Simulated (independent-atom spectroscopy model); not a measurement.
**X-ray reflectivity of SnO₂ / ZrN / SiO₂**

Calculated: specular X-ray reflectivity by Parratt recursion with Névot-Croce roughness and Henke factors; no beam divergence or background; θ is the grazing angle of incidence, not 2θ. Photon energy 8047.8 eV; layers from the top.

| layer | density (g/cm³) | thickness (nm) | roughness of its top (nm) |
| --- | --- | --- | --- |
| SnO₂ | 6.25 | 1.89 | 0.63 |
| ZrN | 6.06 | 4.44 | 0.62 |
| SiO₂ | 2.2 | substrate | 0.41 |

(θ (°), log₁₀ R): (0.100, -0.02), (0.150, -0.03), (0.200, -0.05), (0.250, -0.25), (0.300, -0.43), (0.350, -0.62), (0.400, -0.83), (0.450, -1.06), (0.500, -1.31), (0.550, -1.60), (0.600, -1.94), (0.650, -2.35), (0.700, -2.88), (0.750, -3.55), (0.800, -3.61), (0.850, -3.26), (0.900, -3.06), (0.950, -2.98), (1.000, -2.97), (1.050, -3.02), (1.100, -3.11), (1.150, -3.25), (1.200, -3.43), (1.250, -3.68), (1.300, -4.01), (1.350, -4.48), (1.400, -5.30), (1.450, -5.80), (1.500, -4.94), (1.550, -4.60), (1.600, -4.43), (1.650, -4.36), (1.700, -4.36), (1.750, -4.41), (1.800, -4.50), (1.850, -4.63), (1.900, -4.82), (1.950, -5.07), (2.000, -5.39), (2.050, -5.81)

The reflectivity stays below one half from 0.3° on. Away from its ends the grid shows 2 minima deeper than 0.02 in log₁₀ R, and log₁₀ R is -5.8 at 2.05°.
